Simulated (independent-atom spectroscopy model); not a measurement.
Simulated ion backscattering from a thin film (Rutherford cross sections with L'Ecuyer screening, mean atomic weights, no energy loss or resonances); ideal resolution, and atoms about as light as the ion give no peak. Conditions: 2 MeV ⁴He ions, scattering angle 120°.

Problem. Which composition gives this spectrum?

| energy (keV) | relative intensity |
| --- | --- |
| 927 | 3.4 |
| 1840 | 22.6 |
| 1872 | 100.0 |

In this model the signal per atom, relative to the largest, is 0.0113 for the peak at 927, 0.678 for the peak at 1840, 1.00 for the peak at 1872.

A. NdTa₂O₆
B. Nd₃TaO₇
C. NdTa₃O₉
D. NdTaO₄

Solution. C. Assignments: 927 O, 1840 Nd, 1872 Ta. Intensity over signal per atom gives O 3.4/0.0113 ≈ 300, Nd 22.6/0.678 ≈ 33, Ta 100.0/1.00 ≈ 100, in the ratio 9 : 1 : 3.
